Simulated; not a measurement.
The relaxed structure here is a generated cell of TiC: the first start was made by placing the elements on the sites of a structure type, and the end was not matched to a known phase here, so it may be hypothetical. Known forms of TiC include space group No. 225.

One stationary structure of TiC. These are r2SCAN (plane waves to 500 eV, PAW, scalar-relativistic) values and carry that method's errors.

```cif
data_C2Ti2
_chemical_formula_sum 'C2 Ti2'
_space_group_name_H-M_alt 'P 1'
_space_group_IT_number 1
_cell_length_a 4.93087
_cell_length_b 4.93087
_cell_length_c 3.07736
_cell_angle_alpha 90.000
_cell_angle_beta 90.000
_cell_angle_gamma 145.063
loop_
_space_group_symop_operation_xyz
  'x, y, z'
loop_
_atom_site_label
_atom_site_type_symbol
_atom_site_fract_x
_atom_site_fract_y
_atom_site_fract_z
_atom_site_occupancy
C1 C 0.63474 0.36526 0.75000 1
C2 C 0.36526 0.63474 0.25000 1
Ti1 Ti 0.86187 0.13813 0.75000 1
Ti2 Ti 0.13813 0.86187 0.25000 1
```

Question: Find the space group and the Wyckoff positions (tolerance 0.01 Å).

Answer: Space group Cmcm (No. 63); a = 2.960 Å, b = 9.407 Å, c = 3.077 Å, α = β = γ = 90.00°

```tsv
atom	site	symmetry	x	y	z
C	4c	m2m	0.0000	0.6347	0.2500
Ti	4c	m2m	0.0000	0.1381	0.7500
```

Question: Give the shortest distances between elements (the closest pairs, up to four, under 3.6 Å).

Answer: C–Ti 2.14 Å; C–C 2.96 Å; Ti–Ti 2.96 Å.

```json
{
 "volume_per_atom": "10.71 Å³",
 "band_gap": "no gap (metallic)",
 "Density of states at the Fermi level": "about 0.18 states/eV/atom (0.05 eV Fermi–Dirac broadening, 16×16×15 k-mesh)"
}
```

No spin polarisation in the result.

The run could not lose the symmetry of its start: the end is stationary, and may be a saddle point rather than a minimum.
